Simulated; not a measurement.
Given:

RbAu:
```cif
data_AuRb
_chemical_formula_sum 'Au1 Rb1'
_space_group_name_H-M_alt 'Pm-3m'
_space_group_IT_number 221
_space_group_name_Hall '-P 4 2 3'
_cell_length_a 4.19398
_cell_length_b 4.19398
_cell_length_c 4.19398
_cell_angle_alpha 90.000
_cell_angle_beta 90.000
_cell_angle_gamma 90.000
loop_
_atom_site_label
_atom_site_type_symbol
_atom_site_symmetry_multiplicity
_atom_site_Wyckoff_symbol
_atom_site_fract_x
_atom_site_fract_y
_atom_site_fract_z
_atom_site_occupancy
Au1 Au 1 a 0.00000 0.00000 0.00000 1
Rb1 Rb 1 b 0.50000 0.50000 0.50000 1
```

This is the PBE-relaxed structure.

All from plane-wave PAW PBE, unless another level is named. Give the hole effective mass.

0.20 mₑ (isotropic).

What about the band gap?

0.40 eV (indirect).

And the smallest direct gap on the standard path?

1.84 eV.

Next, the conduction-band minimum?

at X (3 equivalent valleys).

Give the weight of the conduction-edge state by species (Voronoi cells).

Au 53 %, Rb 47 %.

And the valence-band maximum?

at R.

The workflow started from an entry of the Crystallography Open Database (COD, 293 K). Its standing as an ambient phase is unchecked. The PBE relaxation kept the symmetry of its start; whether a distortion lowers the energy is not shown. Scalar-relativistic: spin–orbit coupling is off unless named, which matters more the heavier the elements.

Potentials: the later of the program's two PAW sets.
